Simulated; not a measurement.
MoW (rock salt), relaxed with PBE (plane waves, PAW): a = b = c = 5.2402 Å, α = β = γ = 90.00°.

| Property | Result |
|---|---|
| ΔH_f (eV/atom) | 1.31 |
| B₀ by P(V) fit (GPa) | 200 |

**Question.** The same phase is relaxed and computed with PBEsol in the same code. What are the cell and these values now?

**Answer.** a = b = c = 5.1799 Å, α = β = γ = 90.00°.

ΔH_f (eV/atom): 1.36
B₀ by P(V) fit (GPa): 219

Typed or built starts, not in the databases checked: MoW, rock salt. Unstable at this level: MoW, rock salt with PBEsol. All cells were relaxed under the symmetry of their starts (and spin orders); stability against distortions was not tested throughout. Rows with no word on spin ran without spin polarisation. Scalar-relativistic: spin–orbit coupling is off unless named, which matters more the heavier the elements.

Potentials: the earlier of the program's two PAW sets. The files were generated under PBE; for other functionals the program regenerates the frozen cores, and for LDA and PBEsol the local potential too.

The program is a plane-wave DFT code.

Formation energies count from the lowest solids of the elements computed at the same level, not from gases.
